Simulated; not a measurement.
Polymorphs of MgTe, each relaxed with LDA in a plane-wave PAW code:

A: zinc blende (F-43m)
a = b = c = 6.3685 Å, α = β = γ = 90.00°

| atom | site | symmetry | x | y | z |
|---|---|---|---|---|---|
| Mg | 4a | -43m | 0.0000 | 0.0000 | 0.0000 |
| Te | 4d | -43m | 0.7500 | 0.7500 | 0.7500 |

B: CsCl type (Pm-3m)
a = 3.6344 Å, b = 3.6344 Å, c = 3.6344 Å, α = 90.00°, β = 90.00°, γ = 90.00°

| atom | site | symmetry | x | y | z |
|---|---|---|---|---|---|
| Mg | 1a | m-3m | 0.0000 | 0.0000 | 0.0000 |
| Te | 1b | m-3m | 0.5000 | 0.5000 | 0.5000 |

C: rock salt (Fm-3m)
a = 5.846 Å, b = 5.846 Å, c = 5.846 Å, α = 90.00°, β = 90.00°, γ = 90.00°

| atom | site | symmetry | x | y | z |
|---|---|---|---|---|---|
| Mg | 4b | m-3m | 0.5000 | 0.5000 | 0.5000 |
| Te | 4a | m-3m | 0.0000 | 0.0000 | 0.0000 |

Put the candidates in order of energy per atom at 0 K, lowest first, for LDA.

C (+0 meV/atom), A (+4 meV/atom), B (+467 meV/atom)

Give each one's gap.

A 2.38 eV; B no gap; C 0.38 eV.

Constructed cells (a structure type filled with these elements, in neither database checked): B. Standing as an ambient phase not checked: C. Unstable at this level: B. All cells were relaxed under the symmetry of their starts (and spin orders); stability against distortions was not tested throughout. Scalar-relativistic: spin–orbit coupling is off unless named, which matters more the heavier the elements.

Energies hold the estimated change up to a 700 eV cutoff; steps of a few meV lie near the error of the meshes.

Potentials: the later of the program's two PAW sets.
